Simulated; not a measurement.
## Al₅Sn and its competing phases

The calculation used DFT PBE, scalar-relativistic, plane waves, PAW. All cells share a 420 eV cutoff and Γ-centred k meshes spaced at most about 0.3 Å⁻¹ (about 0.25 or finer for metals, 2π included). No spin polarisation.

Energies over the elements count from the elements' standard structures at the same level, with no fitted energy shifts. The references include grey tin.

Temperature and zero-point effects are left out.

The competitors are the elements and 2 reference phases of this chemical system (from databases or known types: Al3Sn, AlSn), relaxed at the same level; other known phases may be missing.

The candidate was reached from: close-packed layers stacked ABABAB.

Space group P-6m2 (No. 187). a = 2.999 Å, b = 2.999 Å, c = 14.592 Å, α = 90.00°, β = 90.00°, γ = 120.00°
```csv
atom,site,symmetry,x,y,z
Al,1e,-6m2,0.6667,0.3333,0.0000
Al,2g,3m.,0.0000,0.0000,0.1554
Al,2i,3m.,0.6667,0.3333,0.3115
Sn,1b,-6m2,0.0000,0.0000,0.5000
```

Problem. Is it stable, and against what?

Solution. Not stable. Its formation energy is 0.139 eV/atom. The lowest competing mixture at this composition is this:

```json
{"phase": "Al", "space group": "-", "source": "element", "share of atoms": "0.8333", "ΔE_f (eV/atom)": "0.000"}
{"phase": "Sn", "space group": "-", "source": "element", "share of atoms": "0.1667", "ΔE_f (eV/atom)": "0.000"}
```

The mixture lies at 0.000 eV/atom, and the candidate lies 139 meV/atom above it. The candidate matches no cell in the subsets of the Crystallography Open Database and the Materials Project at hand. It is metastable at best. Whether it is a true minimum wasn't tested by phonons.
